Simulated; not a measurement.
Data:

SnTe:
```
SnTe
1.0
    0.00000     3.20472     3.20472
    3.20472     0.00000     3.20472
    3.20472     3.20472     0.00000
Sn Te
1 1
Direct
  0.00000   0.00000   0.00000
  0.50000   0.50000   0.50000
```

This is the PBE-relaxed structure.

**Question.** All from PBE in a plane-wave PAW code, unless another level is named. Estimate the HSE06 gap on the PBE cell.

**Answer.** 0.30 eV.

**Question.** What about the formation energy from the elements (no fitted shifts)?

**Answer.** -0.29 eV/atom.

**Question.** Next, the band gap?

**Answer.** 0.05 eV (direct).

**Question.** And the gap with spin–orbit coupling?

**Answer.** 0.11 eV (the band order may be inverted).

**Question.** What about the Z2 indices of the occupied bands with spin–orbit coupling?

**Answer.** 0;(000).

Space group Fm-3m (rock salt). The PBE relaxation kept the symmetry of its start. At this level the phase is dynamically unstable (imaginary phonons). The references are the lowest solids computed at this level, not always the standard phases. Spin–orbit coupling is left out wherever it is not named.

Potentials: the later of the program's two PAW sets.
